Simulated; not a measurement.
GeOs:
```
CELL_PARAMETERS angstrom
      3.48701     0.00000     0.00000
     -1.74351     3.01984     0.00000
      0.00000     0.00000     2.96432
ATOMIC_POSITIONS crystal
  Os 0.00000 0.00000 0.00000
  Ge 0.66667 0.33333 0.50000
```

Relaxed with PBEsol. Special points in fractions of this cell's reciprocal vectors: Γ (0.000, 0.000, 0.000); M (0.500, 0.000, 0.000); K (0.333, 0.333, 0.000); A (0.000, 0.000, 0.500); L (0.500, 0.000, 0.500); H (0.333, 0.333, 0.500).

List the band energies nearest the Fermi level at these points for PBEsol with spin–orbit coupling in a plane-wave PAW code.

In eV from the Fermi level; about four levels below and three above (degenerate sets whole), none deeper than 8.9 eV; points with the same levels are listed once.

```
k                    below                above
-  -----------------------  -------------------
Γ  -0.60 -0.60 -0.16 -0.16  3.62 3.62 5.21 5.21
M  -1.29 -1.29 -0.55 -0.55  0.02 0.02 0.79 0.79
K  -0.98 -0.91 -0.89 -0.45       0.26 0.84 9.22
A  -2.29 -2.29 -1.71 -1.71  2.06 2.06 4.95 4.95
L  -1.01 -1.01 -0.26 -0.26  0.61 0.61 3.51 3.51
H  -1.79 -1.35 -0.11 -0.05       2.51 2.55 2.97
```

Space group P-6m2. The cell is a constructed one: a structure type filled with these elements; neither database checked (COD, Materials Project) lists it. Whether it is the stable phase at ambient conditions was not checked. The cell keeps a stress of up to 0.2 GPa. Symmetry was held in the PBEsol relaxation. At this level the phase is mechanically unstable. The run is not spin-polarised.

Potentials: the earlier of the program's two PAW sets. The files were generated under PBE; for other functionals the program regenerates the frozen cores, and for LDA and PBEsol the local potential too.
